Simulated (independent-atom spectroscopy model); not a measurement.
Calculated: angle-resolved photoelectron peak ratio of a uniform film on a substrate, with effective attenuation lengths from TPP-2M inelastic mean free paths (nominal band gaps) corrected for elastic scattering by the single-scattering albedo, Dirac-Hartree-Slater cross sections, magic-angle geometry in the dipole approximation. Angles are from the surface normal. Film CoSi₂ (4.61 g/cm³) on SiO₂ (2.2 g/cm³), photon energy 1486.7 eV, peaks Co 2p3/2 (film) and O 1s (substrate).

Attenuation lengths: 1.25 nm for the film peak in the film, 1.61 nm for the substrate peak in the film and 2.59 nm in the substrate.

Task: The model is R = R∞·[1 − exp(−d/(L_f cos θ))]/exp(−d/(L_s cos θ)), with L_f and L_s the lengths of the film and substrate peaks in the film, and R∞ = 1.109 the ratio of the two bulk signals. How thick is the film?

```
emission angle (°)  film/substrate ratio
                 0                 0.389
                10                 0.396
                20                 0.417
                30                 0.457
                40                 0.524
                45                 0.574
                50                 0.640
                55                 0.732
```

Result: d = 0.40 nm. At normal emission 1 − exp(−d/L_f) = 0.274 and exp(−d/L_s) = 0.780, which gives R ≈ 0.389.
